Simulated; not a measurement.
In2Pt:
```yaml
crystal:
  lattice:
    - [0.00000, 3.23918, 3.23918]
    - [3.23918, 0.00000, 3.23918]
    - [3.23918, 3.23918, 0.00000]
  atoms:
    - { symbol: Pt, position: [0.00000, 0.00000, 0.00000] }
    - { symbol: In, position: [0.25000, 0.25000, 0.25000] }
    - { symbol: In, position: [0.75000, 0.75000, 0.75000] }
```

Relaxed with PBE. Special points in fractions of this cell's reciprocal vectors: Γ (0.000, 0.000, 0.000); X (0.500, 0.000, 0.500); U (0.625, 0.250, 0.625); K (0.375, 0.375, 0.750); L (0.500, 0.500, 0.500); W (0.500, 0.250, 0.750).

Q: List the band energies nearest the Fermi level at these points for the unnamed program at the PBE level (PAW).

A: In eV from the Fermi level; about four levels below and three above (degenerate sets whole), none deeper than 8.9 eV; points with the same levels are listed once.

```json
[
 {"k": "Γ", "below": "-3.96 -3.96 -3.96 -2.68 -2.68", "above": "0.76 4.27 4.27 4.27"},
 {"k": "X", "below": "-2.69 -2.44 -1.38 -1.38", "above": "1.33 3.48 9.75 9.75"},
 {"k": "U", "below": "-2.94 -2.49 -1.81 -0.46", "above": "2.28 5.31 7.32"},
 {"k": "L", "below": "-3.57 -3.57 -2.86 -2.67 -2.67", "above": "1.47 1.47 3.11"},
 {"k": "W", "below": "-2.61 -2.37 -2.37 -0.93", "above": "4.53 4.53 6.04"}
]
```

Space group Fm-3m (fluorite or antifluorite type). The workflow started from an entry of the Crystallography Open Database (COD). Whether it is the stable phase at ambient conditions was not checked. Symmetry was held in the PBE relaxation; whether a distortion lowers the energy is not shown. The run is not spin-polarised. Scalar-relativistic: spin–orbit coupling is off unless named, which matters more the heavier the elements.

Potentials: the later of the program's two PAW sets.
